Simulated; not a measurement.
Ga:
```yaml
crystal:
  lattice:
    - [4.35411, 0.00000, 0.00000]
    - [-2.17705, 3.77077, 0.00000]
    - [0.00000, 0.00000, 2.71277]
  atoms:
    - { symbol: Ga, position: [0.33333, 0.66667, 0.00000] }
    - { symbol: Ga, position: [0.66667, 0.33333, 0.00000] }
```

Relaxed with PBEsol. Special points in fractions of this cell's reciprocal vectors: Γ (0.000, 0.000, 0.000); M (0.500, 0.000, 0.000); K (0.333, 0.333, 0.000); A (0.000, 0.000, 0.500); L (0.500, 0.000, 0.500); H (0.333, 0.333, 0.500).

Question: List the band energies nearest the Fermi level at these points for plane-wave PAW PBEsol with spin–orbit coupling.

Answer: In eV from the Fermi level; about four levels below and three above (degenerate sets whole), none deeper than 8.9 eV; points with the same levels are listed once.

```csv
k,below,above
Γ,-0.57 -0.57 -0.44 -0.44,3.29 3.29 3.35 3.35
M,-6.86 -6.86 -1.99 -1.99,0.46 0.46 8.76 8.76
K,-7.58 -7.58 -3.62 -3.62,4.81 4.81 4.92 4.92
A,-5.89 -5.89 -3.90 -3.90,2.62 2.62 2.84 2.84
L,-2.21 -2.21 -0.50 -0.50,1.35 1.35 4.97 4.97
H,-1.35 -1.35 -1.35 -1.35 -0.08 -0.08,4.35 4.35 9.03 9.03
```

Space group P6/mmm. The cell is a constructed one: a structure type filled with these elements; neither database checked (COD, Materials Project) lists it. It is not the phase usual at ambient conditions (space group No. 64). Symmetry was held in the PBEsol relaxation. At this level the phase is dynamically unstable (imaginary phonons).

Potentials: the earlier of the program's two PAW sets. The files were generated under PBE; for other functionals the program regenerates the frozen cores, and for LDA and PBEsol the local potential too.
